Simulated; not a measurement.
RuC (CsCl type), relaxed with PBE (plane waves, PAW): a = 2.6594 Å, b = 2.6594 Å, c = 2.6594 Å, α = 90.00°, β = 90.00°, γ = 90.00°.

| Property | Result |
|---|---|
| ΔH_f (eV/atom) | 1.16 |
| B₀ by P(V) fit (GPa) | 342 |

### Question
The same phase is relaxed and computed with PBEsol in the same code. What are the cell and these values now?

### Answer
a = b = c = 2.633 Å, α = β = γ = 90.00°.

- ΔH_f (eV/atom) = 1.06
- B₀ by P(V) fit (GPa) = 378

Constructed cells (a structure type filled with these elements, in neither database checked): RuC, CsCl type. Unstable at this level: RuC, CsCl type with PBEsol. All cells were relaxed under the symmetry of their starts (and spin orders); stability against distortions was not tested throughout. Named crystals with no word on spin ran without spin polarisation. Scalar-relativistic: spin–orbit coupling is off unless named, which matters more the heavier the elements.

Potentials: the earlier of the program's two PAW sets. The files were generated under PBE; for other functionals the program regenerates the frozen cores, and for LDA and PBEsol the local potential too.

The program is a plane-wave DFT code.

Formation energies count from the lowest solids of the elements computed at the same level, not from gases.
